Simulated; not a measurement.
A starting guess for Rh:

```
CELL_PARAMETERS angstrom
      0.00000     1.90000     1.90000
      1.90000     0.00000     1.90000
      1.90000     1.90000     0.00000
ATOMIC_POSITIONS crystal
  Rh 0.00000 0.00000 0.00000
```

Task: What pressure does the unnamed program at the LDA level (PAW) find here?

Result: -10.6 GPa.

Task: Cell and atoms are relaxed under the start's symmetry. What changes?

Result: The volume shrinks by 3.6 % and the energy changes by -17 meV/atom; space group Fm-3m. Structure at the end of this first relaxation, on a 15×15×15 k-mesh:
```
CELL_PARAMETERS angstrom
      0.00000     1.87700     1.87700
      1.87700     0.00000     1.87700
      1.87700     1.87700     0.00000
ATOMIC_POSITIONS crystal
  Rh 0.00000 0.00000 0.00000
```

The LDA relaxation kept the symmetry of its start. No spin polarisation was allowed.

Potentials: the earlier of the program's two PAW sets. The files were generated under PBE; for other functionals the program regenerates the frozen cores, and for LDA and PBEsol the local potential too.
